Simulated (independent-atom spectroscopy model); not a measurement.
Sr₃AlO₄F: photoelectron survey

Material: Sr₃AlO₄F, density 4.705 g/cm³ (from a DFT-relaxed cell). Simulated survey. Each area is atoms × Dirac-Hartree-Slater cross section × dipole angular factor (unpolarised light) × TPP-2M mean free path, with flat transmission and tabulated elemental binding energies, so there are no chemical shifts. The TPP-2M gap parameter is set to 0, which shortens the paths if the solid is an insulator. Listed are full shells bound by more than 14 eV, with kinetic energy above 150 eV and area above 1 % of the strongest (a doublet is listed only if both partners pass the cuts on binding and kinetic energy, and then whole if its stronger partner passes 1 %); Auger lines and the 2s levels of N, O and F are left out, and shallow levels are bands in real solids.

Conditions: photon energy 1486.7 eV, 54.7° between source and analyser.

| binding energy (eV) | assignment | relative intensity |
| --- | --- | --- |
| 20.1 | Sr 4p3/2 | 13.4 |
| 21.6 | Sr 4p1/2 | 7.0 |
| 38.9 | Sr 4s | 7.6 |
| 72.6 | Al 2p | 4.5 |
| 117.8 | Al 2s | 6.3 |
| 134.2 | Sr 3d5/2 | 73.3 |
| 136.0 | Sr 3d3/2 | 50.4 |
| 270.0 | Sr 3p3/2 | 100.0 |
| 280.3 | Sr 3p1/2 | 51.2 |
| 358.7 | Sr 3s | 40.8 |
| 532.0 | O 1s | 73.6 |
| 685.4 | F 1s | 24.5 |

**Question.** How do the shares of the listed intensity compare with the atomic fractions?

**Answer.** Sr: 75.9 % of the intensity, 33.3 % of the atoms; O: 16.3 % of the intensity, 44.4 % of the atoms; F: 5.4 % of the intensity, 11.1 % of the atoms; Al: 2.4 % of the intensity, 11.1 % of the atoms. Subshell cross sections and mean free paths differ from peak to peak.
